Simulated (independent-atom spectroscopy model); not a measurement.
## Zr₆Ni₂₃: X-ray fluorescence

Material: Zr₆Ni₂₃, density 8.445 g/cm³ (from a DFT-relaxed cell). Calculated with the Sherman equation for a thick sample under monochromatic light: primary fluorescence only, ideal detector. Only a fixed set of main lines is modelled (Kα, Kβ; from Sc Lℓ, Lη, Lα, Lβ1-4,6,15, Lγ1-3; from Gd Mα and Mβ, which are rough), and Siegbahn partners within 80 eV are merged at their weighted mean. Lines under 1 keV or 0.3 % are left out.

Input settings:

```yaml
task: "xrf"
elements: ["Zr", "Ni"]
counts: [6, 23]
density: 8.445   # g/cm^3
photon_energy: 15.0   # keV
incidence_angle: 90   # deg
take_off_angle: 30   # deg
```

Conditions: 15 keV photons, incidence 90°, take-off 30° from the surface.

```tsv
energy (keV)	assignment	relative intensity	depth (μm)
7.472	Ni Kα1,2	100.0	5.0
8.265	Ni Kβ1,3	16.6	6.1
```

The depth is the 1/e sampling depth of each line in this geometry.

No peak is listed for Zr: its lines are not excited, lie outside the range or fall under the cut.
